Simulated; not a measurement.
Q: CsCaH₃ (cubic perovskite, Pm-3m) is relaxed with PBE (plane waves, PAW). What lattice parameters of the conventional cell result?

A: a = 4.623 Å.

Q: Is it a metal or does it have a gap at this level?

A: A gap of 3.16 eV, direct.

The workflow started from a Materials Project entry (that database holds measured and hypothetical structures alike); the Crystallography Open Database copy checked does not list it. Whether it is the stable phase at ambient conditions was not checked. The PBE relaxation kept the symmetry of its start; whether a distortion lowers the energy is not shown. Scalar-relativistic: spin–orbit coupling is off unless named, which matters more the heavier the elements.

Potentials: the later of the program's two PAW sets.
